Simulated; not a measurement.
TiN:
Space group Fm-3m (No. 225); a = b = c = 4.2467 Å, α = β = γ = 90.00°

| atom | site | symmetry | x | y | z |
|---|---|---|---|---|---|
| Ti | 4a | m-3m | 0.0000 | 0.0000 | 0.0000 |
| N | 4b | m-3m | 0.5000 | 0.5000 | 0.5000 |
(The calculation used a cell of 2 atoms; values per cell refer to that cell.)

This is the PBE-relaxed structure.

**Question.** All from PBE in a plane-wave PAW code, unless another level is named. Give the electronic character.

**Answer.** metallic (no gap).

**Question.** Give the density of states at the Fermi level.

**Answer.** 0.42 states/eV per atom (mean over ±0.08 eV).

**Question.** Next, the formation energy from the elements (no fitted shifts)?

**Answer.** -1.70 eV/atom.

Symmetry was held in the PBE relaxation. No spin polarisation was allowed. With an odd number of electrons in the cell and no spin polarisation, the count alone makes it a metal. The references are the lowest solids computed at this level, not always the standard phases (solids in place of the gases).

Potentials: the later of the program's two PAW sets.
